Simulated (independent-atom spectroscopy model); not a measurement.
Calculated thin-foil intensities (RBEB ionisation, xraylib yields and rates) for an ideal detector. Only a fixed set of main lines is modelled (Kα, Kβ; from Sc Lℓ, Lη, Lα, Lβ1-4,6,15, Lγ1-3; from Gd Mα and Mβ, which are rough), and Siegbahn partners within 80 eV are merged at their weighted mean. Lines under 0.5 % are left out. Conditions: 100 keV beam, spectrum up to 20 keV.

Question: Which composition gives this spectrum?

```
energy (keV)  relative intensity
       0.525                97.0
       2.010                46.5
       2.136                 2.1
       3.313               100.0
       3.590                11.6
```

In this model the signal per atom, relative to the largest, is 0.554 for the peak at 0.525, 0.929 for the peak at 2.010, 1.00 for the peak at 3.313.

A. K₄P₂O₇
B. K₂P₂O₇
C. KPO₃
D. K₂P₂O₉

Answer: A. Assignments: 0.525 O Kα1,2, 2.010 P Kα1,2, 2.136 P Kβ1,3, 3.313 K Kα1,2, 3.590 K Kβ1,3. Intensity over signal per atom gives O 97.0/0.554 ≈ 180, P 46.5/0.929 ≈ 50, K 100.0/1.00 ≈ 100, in the ratio 7 : 2 : 4.
